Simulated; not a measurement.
Clean, relaxed (101) surface of Ti2C, space group R-3m (No. 166) (top face towards +c; atoms held fixed, by place in the list: 1, 2, 3, 4):

```
CELL_PARAMETERS angstrom
3.08351 0.00000 0.00000
-1.54176 4.90871 0.00000
0.00000 0.00000 23.58996
ATOMIC_POSITIONS crystal
Ti 0.19346 0.38692 0.36032
C 0.82399 0.64798 0.38868
Ti 0.45451 0.90903 0.41703
Ti 0.74279 0.48557 0.47165
C 0.37280 0.74567 0.49902
Ti 0.00268 0.00543 0.52961
Ti 0.28859 0.57732 0.58117
C 0.90975 0.81949 0.61602
Ti 0.54184 0.08363 0.63151
```

Method: DFT PBE, scalar-relativistic, plane waves, PAW. Settings: cutoff 420 eV, Γ-centred mesh 10×6×1 on the computed 9-atom cell, Gaussian smearing of 0.10 eV; no spin polarisation. A dipole correction removes the field between periodic images along c.

N (atom) is adsorbed on the top face, one adsorbate per 15.1 Å², and relaxed from 2 starting sites (fractions of a and b). The adsorption energy is E(slab + adsorbate) − E(slab) − E(free adsorbate, spin-polarised where open-shell). Heights count from the highest slab atom after relaxation. Δφ is the top face's. Δp counts per cell along +c. Bonded neighbours lie within 1.25 times the sum of covalent radii (1.35 for H) and, on that scale, within 12 % of the closest. With the adsorbate the cell is lengthened along c to keep the vacuum.

```tsv
start	ends at	E_ads (eV)	height (Å)	shortest contact	Δφ (eV)	Δp (e·Å)
top (Ti) at (0.54, 0.08)	(0.75, 0.50), 3 bonded neighbours (Ti)	-6.55	0.03	N–Ti 1.81 Å	-0.22	+0.025
hollow (Ti-C) at (0.23, 0.45)	(0.17, 0.35), 3 bonded neighbours (Ti)	-7.32	0.28	N–Ti 1.91 Å	+0.76	-0.057
```

Among the sites tried, the lowest end comes from the hollow (Ti-C) at (0.23, 0.45) start; other sites may lie lower.

Each end is the local minimum or symmetric point that its start leads to. The slab is only 6.6 Å thick, so the energies aren't converged with thickness.

Spin polarisation was left out, and a magnetic state may lie lower.

Cost: 3 runs of about 51 core-minutes in all, on Intel Xeon Platinum 8259CL (Skylake/Cascade Lake) (shared hosts).